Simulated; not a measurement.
# Sm3H2: competing structures

Method: DFT PBE, scalar-relativistic, plane waves, PAW, and for the lanthanide a 4f-in-core norm-conserving potential. All cells share a 690 eV cutoff and Γ-centred k meshes spaced at most about 0.3 Å⁻¹ (about 0.25 or finer for metals, 2π included). No spin polarisation.

The zero of energy is the elements' standard structures at the same level (H₂ as a molecule); no fitted shifts are applied.

Temperature and zero-point effects are left out. The comparison covers the computed candidates alone. With hydrogen, zero-point motion can shift formation energies by some tens of meV/atom.

Invented guesses were relaxed alike, and ends that match in structure were merged. ΔE counts from the first row. The ends were matched against large subsets of the Crystallography Open Database and the Materials Project, so a missing match doesn't prove that a structure is unreported.

```
#         reached from  type and space group  atoms  Å³/atom           coordination  ΔE (meV/atom)  gap on mesh (eV)  in databases
1  Co3Ge2 type (P-6m2)       P-6m2 (No. 187)      5     21.7                   Sm 3              0              0.00      no match
2  In3Ni2 type (P-3m1)       P-3m1 (No. 164)      5     21.7                 Sm 2/6            228              0.00      no match
3   Li3Ga2 type (R-3m)        R-3m (No. 166)      5     26.5                 Sm 1/2            384              0.00      no match
4          random cell       Pm-3m (No. 221)      5     22.5                   Sm 2            411              0.00      no match
5          random cell      P6/mmm (No. 191)      5     30.2  Sm 2+2/6+6 from 4.0 Å            861              0.00      no match
```

The lowest: Space group P-6m2 (No. 187), hexagonal, a = 3.682 Å, c = 9.233 Å. Around Sm on a site of symmetry 3m lie 3 H at 2.64 Å; Sm on a site of symmetry -6m2 has 3 H at 2.13 Å; H on its first site has 6 Sm at 2.64 Å; H on its second site is surrounded by 3 Sm at 2.13 Å. Its energy over the elements is −0.08 eV/atom. It lies below the elements, which doesn't yet make it stable against other compounds or structures. An observed structure of this formula, if there is one, may be missing.

```
Sm H
1.0
     3.68185    0.00000    0.00000
    -1.84092    3.18857    0.00000
     0.00000    0.00000    9.23272
Sm H
3 2
Direct
  0.66667 0.33333 0.16955
  0.66667 0.33333 0.83045
  0.00000 0.00000 0.50000
  0.00000 0.00000 0.00000
  0.33333 0.66667 0.50000
```

The second: Space group P-3m1 (No. 164), trigonal, a = 5.377 Å, c = 4.329 Å. Sm on a site of symmetry 3m has 2 H at 2.15–2.18 Å; Sm on a site of symmetry -3m has 6 H at 3.12 Å; around H lie 2 Sm at 2.15–2.18 Å and 3 Sm at 3.12 Å. Counting H atoms around Sm, the first has Sm 3 and the second has Sm 2/6. Cells relaxed within their symmetry can be saddle points.

Space group P-3m1 (No. 164). a = 5.377 Å, b = 5.377 Å, c = 4.329 Å, α = 90.00°, β = 90.00°, γ = 120.00°
| atom | site | symmetry | x | y | z |
| --- | --- | --- | --- | --- | --- |
| Sm | 2d | 3m. | 0.6667 | 0.3333 | 0.4304 |
| Sm | 1a | -3m. | 0.0000 | 0.0000 | 0.0000 |
| H | 2d | 3m. | 0.6667 | 0.3333 | 0.9272 |

Some types were kept out of the candidates beforehand, so the set may lack a known form.

The lanthanide is trivalent by construction, without f bands, f moments or other valences. The reference runs of the other elements, and any phases without the lanthanide, used 420 eV, which shifts energies against them by under 10 meV/atom. The lanthanide's reference is the lowest of its hcp, dhcp and fcc cells.
